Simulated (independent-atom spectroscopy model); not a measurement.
Simulated without chemical shifts from Dirac-Slater cross sections, dipole angular factors and TPP-2M paths; analyser transmission is flat. The TPP-2M gap parameter is set to 0, which shortens the paths if the solid is an insulator. At this photon energy non-dipole terms are ignored and TPP-2M is extrapolated. Listed are full shells bound by more than 14 eV, with kinetic energy above 150 eV and area above 1 % of the strongest (a doublet is listed only if both partners pass the cuts on binding and kinetic energy, and then whole if its stronger partner passes 1 %); Auger lines and the 2s levels of N, O and F are left out, and shallow levels are bands in real solids. Conditions: photon energy 5414.7 eV, 54.7° between source and analyser; density 8.331 g/cm³.

Problem. Every element of the compound shows at least one peak. Which elements are present, and in what ratio?

```csv
binding energy (eV),relative intensity
43.2,3.8
46.3,2.1
75.0,3.2
102.5,2.3
105.3,1.6
149.7,1.8
196.0,4.7
205.8,2.6
274.7,2.7
280.0,6.6
284.2,4.7
461.5,23.8
483.3,13.1
586.1,16.3
836.0,11.2
853.0,8.0
1128.0,19.3
1209.0,10.5
1362.0,9.3
1839.0,21.9
2838.0,100.0
2967.0,53.3
3224.0,43.8
```

In this model the signal per atom, relative to the largest, is 1.00 for the peak at 2838.0, 0.578 for the peak at 1128.0, 0.329 for the peak at 1839.0.

Solution. LaSi₂Ru₃. Assignments: 43.2 Ru 4p3/2, 46.3 Ru 4p1/2, 75.0 Ru 4s, 102.5 La 4d5/2, 105.3 La 4d3/2, 149.7 Si 2s, 196.0 La 4p3/2, 205.8 La 4p1/2, 274.7 La 4s, 280.0 Ru 3d5/2, 284.2 Ru 3d3/2, 461.5 Ru 3p3/2, 483.3 Ru 3p1/2, 586.1 Ru 3s, 836.0 La 3d5/2, 853.0 La 3d3/2, 1128.0 La 3p3/2, 1209.0 La 3p1/2, 1362.0 La 3s, 1839.0 Si 1s, 2838.0 Ru 2p3/2, 2967.0 Ru 2p1/2, 3224.0 Ru 2s. Intensity over signal per atom gives Ru 100.0/1.00 ≈ 100, La 19.3/0.578 ≈ 33, Si 21.9/0.329 ≈ 67, in the ratio 3 : 1 : 2.
